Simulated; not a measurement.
SrTiO3:
Space group I4/mcm (No. 140); a = b = 5.4875 Å, c = 7.8081 Å, α = β = γ = 90.00°

```
atom  site  symmetry       x       y       z
----  ----  --------  ------  ------  ------
Sr      4b      -42m  0.0000  0.5000  0.2500
Ti      4c     4/m..  0.0000  0.0000  0.0000
O       8h      m.2m  0.2255  0.2745  0.0000
O       4a       422  0.0000  0.0000  0.2500
```
(The calculation used a cell of 10 atoms; values per cell refer to that cell.)

Relaxed at zero pressure with plane-wave PAW PBEsol.

Q: The volume is lowered by 6 % and shape and atoms relax at that volume. What pressure results, and how do the axes share the change?

A: 12.9 GPa; a -2.2 %, b -2.2 %, c -1.7 %; the energy rises by 27 meV/atom.

Q: The gap sampled on the k-mesh is 1.97 eV before. And after?

A: 2.15 eV.

Q: Give the new structure.

A: 
Space group I4/mcm (No. 140); a = 5.3663 Å, b = 5.3663 Å, c = 7.6750 Å, α = 90.00°, β = 90.00°, γ = 90.00°

| atom | site | symmetry | x | y | z |
|---|---|---|---|---|---|
| Sr | 4b | -42m | 0.0000 | 0.5000 | 0.2500 |
| Ti | 4c | 4/m.. | 0.0000 | 0.0000 | 0.0000 |
| O | 8h | m.2m | 0.2186 | 0.2814 | 0.0000 |
| O | 4a | 422 | 0.0000 | 0.0000 | 0.2500 |

The phase is kept; no other phase was compared at this pressure.

The first step of the workflow began from a Materials Project structure, measured or hypothetical; the Crystallography Open Database files this formula in space group No. 140, but the cells were not matched. It is not the phase usual at ambient conditions (space group No. 221). The PBEsol relaxation kept the symmetry of its start. At this level the phase is dynamically unstable (imaginary phonons). No spin polarisation was allowed. Spin–orbit coupling is left out wherever it is not named.

Potentials: the later of the program's two PAW sets.
